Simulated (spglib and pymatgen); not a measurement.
CsGeBr₃ structure problem

```yaml
crystal:
  lattice:
    - [5.53333, 0.00000, 0.00000]
    - [0.00000, 5.53333, 0.00000]
    - [0.00000, 0.00000, 5.53333]
  atoms:
    - { symbol: Cs, position: [0.00000, 0.00000, 0.00000] }
    - { symbol: Ge, position: [0.50000, 0.50000, 0.50000] }
    - { symbol: Br, position: [0.50000, 0.50000, 0.00000] }
    - { symbol: Br, position: [0.00000, 0.50000, 0.50000] }
    - { symbol: Br, position: [0.50000, 0.00000, 0.50000] }
```

Question: Compute the reciprocal basis b1, b2, b3 (a_i·b_j = 2π δ_ij).

Answer: rows in 1/Å:
```
1.1355  0.0000  0.0000
0.0000  1.1355  0.0000
0.0000  0.0000  1.1355
```

Zone volume 1.464 Å⁻³.

Question: Reduce the Γ-centred 8×8×8 Monkhorst–Pack mesh by symmetry and time reversal: how many points are left?

Answer: 35 of 512.

Coordinates from mp-570223 of the Materials Project (computed, not measured). Analysis: spglib and pymatgen, 0.01 Å.
